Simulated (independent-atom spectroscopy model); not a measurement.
Bi₈Pt₅I₃: electron backscattering and penetration

Material: Bi₈Pt₅I₃, density 10.664 g/cm³ (from a DFT-relaxed cell). Monte Carlo simulation with 6000 electron tracks, free-atom Dirac elastic cross sections and the Joy-Luo stopping power; no straggling, secondaries or channelling.

Input settings:

```yaml
task: "sem"
elements: ["Bi", "Pt", "I"]
counts: [8, 5, 3]
density: 10.664   # g/cm^3
beam_energy: [2, 10, 15]   # keV
tilt: 60   # deg
```

Beam tilt 60° from the normal.

```csv
beam (keV),backscatter coefficient,mean exit energy / beam energy,depth holding 99 % of tracks (nm),median deposition depth (nm),radius holding 90 % of exits (nm)
2,0.58,0.75,34,7.0,19
10,0.62,0.82,300,76,160
15,0.62,0.83,570,140,300
```

Run: 0.45 s of CPU time on 1 thread of Intel(R) Xeon(R) Processor @ 2.60GHz (shared host), peak memory 0.87 GiB.
